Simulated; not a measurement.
# Property card for Ce

Ce:
```
CELL_PARAMETERS angstrom
      2.76283     1.59829     0.00000
     -2.76283     1.59829     0.00000
     -1.84616     0.00000     2.61008
ATOMIC_POSITIONS crystal
  Ce 0.00000 0.00000 0.50000
```

Space group I4/mmm (No. 139), nearly fcc (Cu type); conventional cell a = 3.197 Å, b = 3.197 Å, c = 4.511 Å, α = 90.00°, β = 90.00°, γ = 90.00°.

Method: DFT-LDA with PAW potentials. The cell and atoms are relaxed at this level. Other levels are named where they apply.

**Cell and energy**

```json
{
 "volume_per_atom": "23.05 Å³",
 "density": "10.09 g/cm³"
}
```

**Electronic structure**

```json
{
  "electronic_character": "metallic (no gap)",
  "Density of states at the Fermi level": "1.8 states/eV per atom (mean over ±0.08 eV)"
}
```

**Mechanics**

```json
{
 "Bulk modulus (Birch–Murnaghan fit)": "56.6 GPa",
 "Pressure derivative B′": "4.6"
}
```

The cell lies within 0.08 Å of space group Fm-3m (fcc (Cu type)), so the lower symmetry may be a remainder of the relaxation. The cell keeps a stress of up to 0.2 GPa. Symmetry was held in the LDA relaxation. The run is not spin-polarised, so it stands for the dense α phase of cerium, not for the γ phase of room temperature, which has local 4f moments and a much larger volume. The 4f shell is in the valence. No Hubbard U is applied. Point labels and valley counts follow the cell and symmetry of the run, lower than the named group. Axis ratios of metals converge slowly with the k-mesh, so a and c are less sure than the volume. Spin–orbit coupling is left out wherever it is not named.

Potentials: the later of the program's two PAW sets.
